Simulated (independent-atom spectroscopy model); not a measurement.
Angle-resolved photoemission from 1.2 nm Be on GaAs

Model calculation of the angle-resolved photoelectron peak ratio of a uniform film on a substrate, with effective attenuation lengths from TPP-2M inelastic mean free paths (nominal band gaps) corrected for elastic scattering by the single-scattering albedo, Dirac-Hartree-Slater cross sections, magic-angle geometry in the dipole approximation. Angles are from the surface normal. Film Be (1.72 g/cm³) on GaAs (5.32 g/cm³), photon energy 1486.7 eV, peaks Be 1s (film) and Ga 2p3/2 (substrate).

Attenuation lengths: 3.10 nm for the film peak in the film, 1.07 nm for the substrate peak in the film and 0.826 nm in the substrate.

The ratio is R = R∞·[1 − exp(−d/(L_f cos θ))]/exp(−d/(L_s cos θ)), with L_f and L_s the first two lengths and R∞ = 0.1771 the ratio of the bulk signals, which holds the third.

```
emission angle (°)  film/substrate ratio
                 0                 0.174
                10                 0.179
                20                 0.197
                30                 0.232
                40                 0.303
                45                 0.364
                50                 0.457
                55                 0.612
```
